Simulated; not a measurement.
NaF:
```yaml
crystal:
  lattice:
    - [0.00000, 2.25151, 2.25151]
    - [2.25151, 0.00000, 2.25151]
    - [2.25151, 2.25151, 0.00000]
  atoms:
    - { symbol: Na, position: [0.00000, 0.00000, 0.00000] }
    - { symbol: F, position: [0.50000, 0.50000, 0.50000] }
```

x, y and z are the axes in which the lattice vectors are written.

Q: Give the high-frequency dielectric tensor and the Born effective charge tensors of the independent atoms from DFPT, LDA in a plane-wave PAW code.

A: 
ε∞:
```
1.93  0.00  0.00
0.00  1.93  0.00
0.00  0.00  1.93
```
Z* of atom 1 (Na), rows: field, columns: displacement, in e:
```
1.00  0.00  0.00
0.00  1.00  0.00
0.00  0.00  1.00
```
Z* of atom 2 (F), rows: field, columns: displacement, in e:
```
-1.00   0.00   0.00
 0.00  -1.00   0.00
 0.00   0.00  -1.00
```

Space group Fm-3m (rock salt). The cell was relaxed with LDA under the symmetry of its start; phonons on a q-mesh show no instability.

Potentials: the later of the program's two PAW sets.
